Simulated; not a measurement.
## Property card for two-dimensional Ti2NO2

Ti2NO2:
```
CELL_PARAMETERS angstrom
      2.97852     0.00000     0.00000
     -1.48926     2.57947     0.00000
      0.00000     0.00000    35.00000
ATOMIC_POSITIONS crystal
  O  0.33333 0.66667 0.43733
  Ti 0.66667 0.33333 0.46395
  N  0.00000 0.00000 0.50000
  Ti 0.33333 0.66667 0.53605
  O  0.66667 0.33333 0.56267
```
Free-standing layer in the xy plane with vacuum along z and no interaction between images.

Method: r²SCAN+D4 (plane waves, PAW). Lattice and atoms are relaxed at this level; other levels are named.

**Structure**

| Quantity | Value |
|---|---|
| In-plane lattice | a = 2.979 Å |
| Distance between the outermost nuclei | 4.39 Å |

**Electronic structure**

| Item | Result |
|---|---|
| Electronic character | metallic |
| Work function | 5.72 eV |

**Charges**

| Item | Result |
|---|---|
| Bader charges | O -1.19, Ti +2.09, N -1.79 e |

Space group P-3m1 (M2XT2 MXene (fcc sites)-type). The layer was typed in or built on a layer type; whether it exists free-standing was not checked. Symmetry was held in the r²SCAN+D4 relaxation; whether a distortion lowers the energy is not shown. The workflow began spin-polarised and lost its moments. The compound may be a true metal, but semilocal functionals without U, or a wrong spin order, can also close a gap.

Potentials: the later of the program's two PAW sets.
